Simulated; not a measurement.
The energy that a pulse needs to warm a small volume, and the thermal time constant, scale with heat capacity per volume.

The yardstick is MgO. A cube of 10 nm edge is warmed by 100 K from 300 K, with the heat capacity held at its 300 K value. All rows have a gap.

Methods, by column: C_V, highest phonon, zero-point energy, vibrational entropy: PBE, harmonic phonons over the whole zone; volume per atom: PBE, relaxed cell.

Model phases, started by placing the elements on a structure type or from a typed cell, with no claim that they are known: 6H-ZnO. Runs started from generated or typed cells of the structure named: CdSe; AlN; MgO. Over 15 meV/atom above the lowest phase of their formula at hand: AlN (24 meV/atom, r²SCAN). Spin–orbit coupling is left out unless named.

The figures follow from the printed values by these rules: share of the Dulong–Petit value = C_V/24.94; C per volume = C_V/(0.6022 V); energy = C per volume × edge³ × ΔT, with 1 nm³ = 10⁻²¹ cm³.

| crystal | C_V at 300 K (J/(K·mol of atoms)) | V (Å³/atom) | highest phonon (cm⁻¹) | zero-point energy (meV/atom) | vibrational entropy at 300 K (J/(K·mol of atoms)) |
|---|---|---|---|---|---|
| 4H-ZnS | 22.7 | 20.17 | 327 | 38 | 30.4 |
| K2S (anti-fluorite) | 24.2 | 34.63 | 223 | 22 | 40.6 |
| CdSe (zinc blende) | 24.2 | 29.74 | 189 | 22 | 44.3 |
| AlN (zinc blende) | 15.5 | 10.67 | 868 | 95 | 10.6 |
| MgO (rock salt), reference | 19.0 | 9.62 | 678 | 70 | 14.7 |
| 6H-ZnO | 20.5 | 12.32 | 522 | 55 | 23.4 |

Which rows meet all of these limits: share of 3R above 86 %, heat capacity per volume below 2.1 J/(K·cm³)? Of those, which is best by heat capacity per volume?

The worked columns:

| crystal | share of 3R (%) | C per volume (J/(K·cm³)) | energy (fJ) |
|---|---|---|---|
| 4H-ZnS | 91 | 1.869 | 0.19 |
| K2S (anti-fluorite) | 97 | 1.160 | 0.12 |
| CdSe (zinc blende) | 97 | 1.351 | 0.14 |
| AlN (zinc blende) | 62 | 2.412 | 0.24 |
| MgO (rock salt), reference | 76 | 3.280 | 0.33 |
| 6H-ZnO | 82 | 2.763 | 0.28 |

AlN fails on share of 3R (62) and heat capacity per volume (2.412); MgO fails on share of 3R (76) and heat capacity per volume (3.280); 6H-ZnO fails on share of 3R (82) and heat capacity per volume (2.763). Left: K2S (1.160 ± 0.062), CdSe (1.351 ± 0.073), 4H-ZnS (1.869 ± 0.10). K2S leads; the reference has 3.280. The ± follows from allowances picked for this note (C_V 2 %, volume per atom 4 %, 3 % for the model), carried to first order and added in quadrature; rows tie if closer than their two ± added in quadrature.

For K2S, step by step:

- share of 3R: 100 × 24.2/24.94 = 97 %
- heat capacity per volume: 24.2/(0.6022 × 34.63) = 1.160 J/(K·cm³)
- energy: 1.160 × 10³ × 100 × 10⁻⁶ = 0.12 fJ

Constant-volume harmonic values; C_P is higher, by little in stiff crystals and by several percent in soft ones. Where several phases of a formula are at hand, those over 0.1 eV/atom above the lowest were not drawn (by r²SCAN where it compared them, else by the largest value; a layered or molecular lowest phase counts only with a dispersion term); other phases could lie lower still. Rows were sampled with a lean to familiar crystals, related or not, whatever their agreement with measurement; tables with many equal figures were not kept. Limits of the draw: crystals with a gap; no unfamiliar magnets, and cubic perovskites only if shown or known to be stable. As a rule kept out of such tables: 4f compounds, open-shell compounds run without a Hubbard term, cells found unstable in the tests at hand, cells close to a higher symmetry, and runs set to a pressure or over 12 % in volume from the crystal's fullest run.
